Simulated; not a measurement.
## Settings compared: Ni₃Pb₂Se₂S

Run with:

```bash
dft run input.yaml --threads 1 --pin off --max-ram 2560MiB --backend cpu --events-out ev --progress --plain --runs-dir out
```

Input:

```yaml
crystal:
  lattice:
    - [2.888222, 4.991198, -0.07774]
    - [-2.970102, 5.038472, -0.000921]
    - [-0.037836, -3.381727, 5.143379]
  atoms:
    - { symbol: Ni, position: [0.995025, 0.002942, 0.508074] }
    - { symbol: Ni, position: [0.494346, 0.99792, 0.503262] }
    - { symbol: Ni, position: [0.993863, 0.504876, 0.504183] }
    - { symbol: Se, position: [0.286939, 0.278558, 0.835317] }
    - { symbol: Se, position: [0.727092, 0.72105, 0.173602] }
    - { symbol: Pb, position: [0.500263, 0.498503, 0.496612] }
    - { symbol: Pb, position: [0.00465, 0.975404, 0.000566] }
    - { symbol: S, position: [0.109115, 0.394759, 0.087606] }
kpoints:
  mp_grid: { grid: [4, 4, 4], shift: [0.5, 0.0, 0.5] }
magnetization:
  spin_polarized: true
scf:
  occupations: { method: fermi_dirac }
hamiltonian:
  pseudopotentials: { kind: paw }
  xc: pbe
  hubbard:
    projectors: all-electron-ortho-atomic
    sites: [{ species: Ni, l: d, u_eff: 1.7 }]
basis:
  ecutwfc: 420
output:
  forces: true
  stress: true
  eigenvalues: true
```

Origin of the cell: a cell with a point defect, so it need not be a known compound.

The smearing width isn't typed, so it takes its default of 0.1 eV.

Output of this run (shortened):

```
SCF iter   1: F=—  HF=-53195.217007 eV  Δρ=1.50e-1  dr2=1.46e2  dr2_m=0.00e0  M=0.000 μB ∫|m|=0.000 μB  defer=24
SCF iter   2: F=—  HF=-53173.862870 eV  Δρ=3.67e-2  dr2=2.70e1  dr2_m=0.00e0  M=0.000 μB ∫|m|=0.000 μB  defer=79
SCF iter   3: F=—  HF=-53169.365714 eV  Δρ=2.24e-2  dr2=1.07e1  dr2_m=0.00e0  M=0.000 μB ∫|m|=0.000 μB  defer=79
SCF iter   4: F=—  HF=-53166.877894 eV  Δρ=2.71e-2  dr2=3.26e0  dr2_m=0.00e0  M=0.000 μB ∫|m|=0.000 μB  defer=80
SCF iter   5: F=—  HF=-53167.625638 eV  Δρ=6.18e-2  dr2=1.90e1  dr2_m=0.00e0  M=0.000 μB ∫|m|=0.000 μB  defer=71  recentre
[… 18 lines left out …]
SCF iter  24: F=—  HF=-53166.915849 eV  Δρ=8.41e-5  dr2=3.48e-5  dr2_m=0.00e0  M=0.000 μB ∫|m|=0.000 μB  defer=72  recentre
SCF iter  25: F=—  HF=-53166.915846 eV  Δρ=1.68e-5  dr2=1.81e-6  dr2_m=0.00e0  M=0.000 μB ∫|m|=0.000 μB  defer=72
SCF iter  26: F=—  HF=-53166.915846 eV  Δρ=1.20e-5  dr2=8.86e-7  dr2_m=0.00e0  M=0.000 μB ∫|m|=0.000 μB  defer=72
SCF iter  27: F=—  HF=-53166.915846 eV  Δρ=5.22e-6  dr2=1.21e-7  dr2_m=0.00e0  M=0.000 μB ∫|m|=0.000 μB  defer=72
SCF iter  28: F=-53166.915846 eV  HF=-53166.915846 eV  Δρ=1.71e-6  dr2=1.56e-8  dr2_m=0.00e0  M=0.000 μB ∫|m|=0.000 μB
SCF 1 converged in 28 iterations: F = -53166.915846 eV  dr2 = 1.56e-8
SCF converged after 28 iterations
Magnetization: 0.0000 μB (60.0000 up, 60.0000 down)
Absolute magnetization: 0.0000 μB (∫|ρ↑−ρ↓|)
Spin contamination: 0.0000 ħ² per cell (⟨S²⟩ above its minimum at these occupations)
Per-site moments (μB) at R_I (Å): [(0.0, 0.970798), (0.0, 0.977324), (0.0, 0.971648), (0.0, 0.804967), (0.0, 0.907277), (0.0, 1.022136), (0.0, 1.056944), (0.0, 0.804967)]
Free energy (F): -53166.915846 eV
Harris-Foulkes:  -53166.915846 eV  (|F-HF|=1.37e-8)
Internal energy: -53166.805426 eV  (E = F + TS)
E sigma→0 (E₀):  -53166.860636 eV
Entropy (-TS):   -0.110421 eV (-13.803 meV/atom)
Fermi energy:    12.582492 eV
--- Per-component energies (eV) ---
  E_band       = -1798.579848
  E_kinetic    = 1793.522431
  E_local      = -20970.077259  (includes V_loc(G=0)·N_el)
  E_nonlocal   = 1483.435533
  E_hartree    = 9333.662379
  E_xc         = -1002.280531
  E_vxc        = -878.059771  (∫ρ·V_xc dr)
  E_hubbard    = 2.158336  (on-site DFT+U / exact-exchange correction)
  E_vhub       = -18.694558  (the Hubbard potential's part of the band-sum identity)
  E_paw        = -30158.488272  (= ΣΔE_a)
  E_vpaw       = -1876.033219  (= ΣTr[D̂ρ^β])
  E_aug_tail   = 0.000468  (compensation charges beyond the density's cutoff)
  E_ewald      = -13648.738509
  E_smearing   = -0.110421  (= −TS)
[… 7 lines left out …]
  atom   5  Se    -3.637352    -0.940712     1.494380
  atom   6  Pb     0.617163     0.720500     2.191294
  atom   7  Pb     0.507486    -1.215148    -0.075167
  atom   8  S     -0.836707    -3.028108     2.747252
  max |Σ_I F_I| component: 1.84e-5 eV/Å
--- Stress (GPa, compression-positive) ---
       11.053803       5.686578      -7.901717
        5.686578       8.315503      -5.807087
       -7.901717      -5.807087      13.567275
  P = ⅓ Tr σ = 10.9789 GPa (109.789 kbar)
Occupation matrices written to <dir>
```

The same input was run again with these changes:

1. `hamiltonian.xc` pbe → r2scan
2. `kpoints.mp_grid.shift` [0.5, 0.0, 0.5] → [0.5, 0.5, 0.5]; `scf.occupations.method` fermi_dirac → cold; `scf.occupations.width` default → 0.2
3. `scf.eigensolver.kind` default → davidson; `basis.ecutwfc` 420 → "400 eV"

| run | end | SCF iterations | P (GPa) | max force component (eV/Å) | moment (μB) | ΔE(σ→0) (meV/atom) |
| --- | --- | --- | --- | --- | --- | --- |
| base | converged | 28 | 10.98 | 6.147 | 0.00 | 0 |
| 1 | converged | 37 | 8.88 | 6.348 | 0.00 | – |
| 2 | converged | 27 | 10.97 | 6.190 | 0.00 | 0.82 |
| 3 | cut by time | 25 | – | – | – | – |

Energies are compared only where functional, datasets, charge and starting cell are the same.

Caveats of the base run: no moments, though an odd count or open d shells may carry them; no spin-orbit coupling, though heavy elements are present; spin is on but no moment was typed; the given cell is far from equilibrium, with atoms too close or a volume far off; the k mesh is coarse if the cell is a metal.

Run 1: the cutoff lies below the datasets' advice.
Run 2: wide smearing.

The base run ran for 4.4 min on 1 thread of Arm Neoverse N1, with other jobs on the host, peak memory 0.92 GiB, from the program's own first density.
